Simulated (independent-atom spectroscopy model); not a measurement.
## Photoelectron survey of LuBRh₃

Material: LuBRh₃, density 11.598 g/cm³ (from a cell in the Crystallography Open Database). Simulated survey. Each area is atoms × Dirac-Hartree-Slater cross section × dipole angular factor (unpolarised light) × TPP-2M mean free path, with flat transmission and tabulated elemental binding energies, so there are no chemical shifts. The TPP-2M gap parameter is set to 0, which shortens the paths if the solid is an insulator. At this photon energy non-dipole terms are ignored and TPP-2M is extrapolated. Listed are full shells bound by more than 14 eV, with kinetic energy above 150 eV and area above 1 % of the strongest (a doublet is listed only if both partners pass the cuts on binding and kinetic energy, and then whole if its stronger partner passes 1 %); Auger lines and the 2s levels of N, O and F are left out, and shallow levels are bands in real solids.

Conditions: photon energy 5414.7 eV, 54.7° between source and analyser.

```tsv
binding energy (eV)	assignment	relative intensity
26.7	Lu 5p3/2	1.3
33.6	Lu 5p1/2	0.74
47.3	Rh 4p3/2	4.1
50.5	Rh 4p1/2	2.3
81.4	Rh 4s	3.4
196.3	Lu 4d5/2	7.4
206.1	Lu 4d3/2	5.5
307.2	Rh 3d5/2	7.4
311.9	Rh 3d3/2	5.3
359.2	Lu 4p3/2	9.4
412.4	Lu 4p1/2	5.2
496.5	Rh 3p3/2	24.9
506.8	Lu 4s	4.4
521.3	Rh 3p1/2	13.7
628.1	Rh 3s	16.5
1589.0	Lu 3d5/2	33.1
1639.0	Lu 3d3/2	24.0
2024.0	Lu 3p3/2	30.9
2264.0	Lu 3p1/2	15.4
2491.0	Lu 3s	10.7
3004.0	Rh 2p3/2	100.0
3146.0	Rh 2p1/2	53.0
3412.0	Rh 2s	41.1
```

No peak is listed for B: its lines are not excited, lie outside the range or fall under the cut.
